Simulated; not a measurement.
A starting guess for TaTe:

```yaml
crystal:
  lattice:
    - [1.76583, -5.36935, 0.00000]
    - [1.76583, 5.36935, 0.00000]
    - [0.00000, 0.00000, 4.43186]
  atoms:
    - { symbol: Te, position: [0.63900, 0.36100, 0.25000] }
    - { symbol: Ta, position: [0.91800, 0.08200, 0.25000] }
    - { symbol: Te, position: [0.36100, 0.63900, 0.75000] }
    - { symbol: Ta, position: [0.08200, 0.91800, 0.75000] }
```

### Question
What pressure and largest force component does the unnamed program at the r²SCAN level (PAW) find here?

### Answer
3.8 GPa and 0.33 eV/Å.

### Question
Cell and atoms are relaxed under the start's symmetry. What changes?

### Answer
The volume grows by 3.5 % and the energy changes by -81 meV/atom; space group Cmcm. Structure at the end of this first relaxation, on a coarse k-mesh:
```yaml
crystal:
  lattice:
    - [1.81170, -5.06116, 0.00000]
    - [1.81170, 5.06116, 0.00000]
    - [0.00000, 0.00000, 4.74364]
  atoms:
    - { symbol: Te, position: [0.63631, 0.36369, 0.25000] }
    - { symbol: Ta, position: [0.92298, 0.07702, 0.25000] }
    - { symbol: Te, position: [0.36369, 0.63631, 0.75000] }
    - { symbol: Ta, position: [0.07702, 0.92298, 0.75000] }
```

The start of the workflow was typed in or built on a structure type; neither database checked (COD, Materials Project) lists it. Its standing as an ambient phase is unchecked. The cell was relaxed with r²SCAN under the symmetry of its start; whether a distortion lowers the energy is not shown. No spin polarisation was allowed. Scalar-relativistic: spin–orbit coupling is off unless named, which matters more the heavier the elements.

Potentials: the later of the program's two PAW sets.
